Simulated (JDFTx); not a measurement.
An input for a modified build of JDFTx (Ba(010), linear PCM (GLSSA13), water, 0.5 M KCl; bohr, hartree) and the course of its log:

```
lattice \
  8.2930810314 -2.8374439962 0.0000000000 \
  0.0000000000 7.7925672630 0.0000000000 \
  0.0000000000 0.0000000000 50.6446601400
coords-type Lattice
ion Ba 0.5000000000 0.0000000000 -0.1999740494 0
ion Ba 0.0000000000 0.5000000000 -0.0670107280 0
ion Ba 0.5000000000 0.0000000000 0.0670107280 0
ion Ba 0.0000000000 0.5000000000 0.1999740494 0
ion-species pseudo/ba_pbe_v1.upf
elec-cutoff 20 100
elec-ex-corr gga-PBE
coulomb-interaction Slab 001
coulomb-truncation-embed 0 0 0
kpoint-folding 6 6 1
elec-smearing Fermi 0.01
elec-n-bands 30
electronic-scf nIterations 100 energyDiffThreshold 1e-08
fluid LinearPCM
pcm-variant GLSSA13
fluid-solvent H2O
fluid-cation K+ 0.5
fluid-anion Cl- 0.5
fluid-minimize nIterations 400 knormThreshold 1e-12
wavefunction read vac.wfns
elec-initial-eigenvals vac.eigenvals
dump-name f0.$VAR
dump End State Ecomponents EigStats BandEigs Forces ElecDensity IonicPositions Fillings Kpoints Dtot FluidDebug BoundCharge FluidDensity
```

```
[one cycle in 5 is shown, and the last three; fluid-solver lines are left out]
	FillingsUpdate:  mu: -0.072061973  nElectrons: 40.000000
SCF: Cycle:  0   F: -102.736445360270807   dF: -3.091e-03   |Residual|: 6.563e-03   |deigs|: 8.509e-04
	FillingsUpdate:  mu: -0.060662974  nElectrons: 40.000000
SCF: Cycle:  5   F: -102.735953320129667   dF: +1.065e-03   |Residual|: 4.126e-03   |deigs|: 7.386e-04
	FillingsUpdate:  mu: -0.061564352  nElectrons: 40.000000
SCF: Cycle: 10   F: -102.737040417233459   dF: -3.844e-05   |Residual|: 3.565e-03   |deigs|: 2.732e-05
	FillingsUpdate:  mu: -0.066160579  nElectrons: 40.000000
SCF: Cycle: 15   F: -102.737418976439670   dF: +4.829e-04   |Residual|: 1.486e-02   |deigs|: 7.952e-04
	FillingsUpdate:  mu: -0.060133444  nElectrons: 40.000000
SCF: Cycle: 20   F: -102.736876371116011   dF: -1.726e-03   |Residual|: 3.351e-03   |deigs|: 3.533e-03
	FillingsUpdate:  mu: -0.062004565  nElectrons: 40.000000
SCF: Cycle: 25   F: -102.737787111447204   dF: +1.013e-03   |Residual|: 3.214e-03   |deigs|: 7.304e-04
	FillingsUpdate:  mu: -0.061028628  nElectrons: 40.000000
SCF: Cycle: 30   F: -102.738323920656356   dF: +4.567e-04   |Residual|: 2.228e-03   |deigs|: 2.236e-03
	FillingsUpdate:  mu: -0.062695579  nElectrons: 40.000000
SCF: Cycle: 35   F: -102.738883400393064   dF: -1.332e-04   |Residual|: 2.188e-03   |deigs|: 7.548e-04
	FillingsUpdate:  mu: -0.062453472  nElectrons: 40.000000
SCF: Cycle: 40   F: -102.738834849921489   dF: +1.807e-04   |Residual|: 2.022e-03   |deigs|: 4.358e-04
	FillingsUpdate:  mu: -0.060955942  nElectrons: 40.000000
SCF: Cycle: 45   F: -102.738128881386174   dF: +1.359e-03   |Residual|: 2.481e-03   |deigs|: 4.379e-03
	FillingsUpdate:  mu: -0.063850824  nElectrons: 40.000000
SCF: Cycle: 50   F: -102.739418854728669   dF: -1.805e-03   |Residual|: 2.096e-03   |deigs|: 4.950e-03
	FillingsUpdate:  mu: -0.062527458  nElectrons: 40.000000
SCF: Cycle: 55   F: -102.731354644828443   dF: +7.724e-03   |Residual|: 7.059e-03   |deigs|: 2.501e-03
	FillingsUpdate:  mu: -0.060876154  nElectrons: 40.000000
SCF: Cycle: 60   F: -102.738434011419457   dF: +1.069e-03   |Residual|: 2.350e-03   |deigs|: 5.786e-03
	FillingsUpdate:  mu: -0.057651029  nElectrons: 40.000000
SCF: Cycle: 65   F: -102.681991703249395   dF: -1.465e-01   |Residual|: 1.644e-02   |deigs|: 7.907e-03
	FillingsUpdate:  mu: -0.061831514  nElectrons: 40.000000
SCF: Cycle: 70   F: -102.737975563597416   dF: +1.915e-03   |Residual|: 4.143e-03   |deigs|: 1.749e-03
	FillingsUpdate:  mu: -0.056674928  nElectrons: 40.000000
SCF: Cycle: 75   F: -102.734983631775009   dF: +3.086e-03   |Residual|: 4.792e-03   |deigs|: 3.759e-03
	FillingsUpdate:  mu: -0.062359991  nElectrons: 40.000000
SCF: Cycle: 80   F: -102.738031912810001   dF: -2.326e-04   |Residual|: 3.584e-03   |deigs|: 1.556e-03
	FillingsUpdate:  mu: -0.062956605  nElectrons: 40.000000
SCF: Cycle: 85   F: -102.739123152650194   dF: -1.265e-04   |Residual|: 2.232e-03   |deigs|: 2.083e-04
	FillingsUpdate:  mu: -0.062951225  nElectrons: 40.000000
SCF: Cycle: 90   F: -102.738775346578407   dF: -4.379e-04   |Residual|: 2.620e-03   |deigs|: 2.533e-03
	FillingsUpdate:  mu: -0.062790628  nElectrons: 40.000000
SCF: Cycle: 95   F: -102.738297832025424   dF: -2.169e-04   |Residual|: 3.372e-03   |deigs|: 1.362e-04
	FillingsUpdate:  mu: -0.062587289  nElectrons: 40.000000
SCF: Cycle: 97   F: -102.737510234778739   dF: +4.143e-04   |Residual|: 3.984e-03   |deigs|: 2.235e-04
	FillingsUpdate:  mu: -0.062578617  nElectrons: 40.000000
SCF: Cycle: 98   F: -102.737542378426667   dF: -3.214e-05   |Residual|: 3.965e-03   |deigs|: 2.232e-05
	FillingsUpdate:  mu: -0.060192868  nElectrons: 40.000000
SCF: Cycle: 99   F: -102.737813549168763   dF: -2.712e-04   |Residual|: 2.786e-03   |deigs|: 4.173e-03
SCF: None of the convergence criteria satisfied after 100 iterations.
IonicMinimize: Iter:   0  F: -102.737813549168763  |grad|_K:  0.000e+00
IonicMinimize: Converged (|grad|_K<1.000000e-04).
```

This run gave no converged result. The electronic loop ended without meeting its threshold, so the last energy, levels and forces aren't results.
